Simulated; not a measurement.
NiSb:
```cif
data_Ni2Sb2
_chemical_formula_sum 'Ni2 Sb2'
_space_group_name_H-M_alt 'P63/mmc'
_space_group_IT_number 194
_space_group_name_Hall '-P 6c 2c'
_cell_length_a 3.87762
_cell_length_b 3.87762
_cell_length_c 5.03177
_cell_angle_alpha 90.000
_cell_angle_beta 90.000
_cell_angle_gamma 120.000
loop_
_atom_site_label
_atom_site_type_symbol
_atom_site_symmetry_multiplicity
_atom_site_Wyckoff_symbol
_atom_site_fract_x
_atom_site_fract_y
_atom_site_fract_z
_atom_site_occupancy
Ni1 Ni 2 a 0.00000 0.00000 0.00000 1
Sb1 Sb 2 c 0.33333 0.66667 0.25000 1
```

Relaxed with LDA.

Problem. Decompose the optical modes at the zone centre into irreducible representations, and say which are infrared and Raman allowed.

Solution. Point group 6/mmm: Γ_opt = A2u + B1g + B2u + E1u + E2g + E2u. Infrared: A2u, E1u. Raman: E2g.

Problem. Assign frequencies (DFPT, plane-wave PAW LDA).

Solution. E2u 140, E2g 141, B1g 154, A2u 169, E1u 221, B2u 271 cm⁻¹.

Subscripts of B labels follow the axes of the standard setting.

Space group P6_3/mmc (NiAs type). The LDA relaxation kept the symmetry of its start; of distortions, only those at the zone centre were tested. The run is not spin-polarised. As this level gives no gap, phonon frequencies hold no LO–TO term and depend on the k-mesh and smearing (Fermi–Dirac, 0.1 eV here). Scalar-relativistic: spin–orbit coupling is off unless named, which matters more the heavier the elements.

Potentials: the later of the program's two PAW sets.
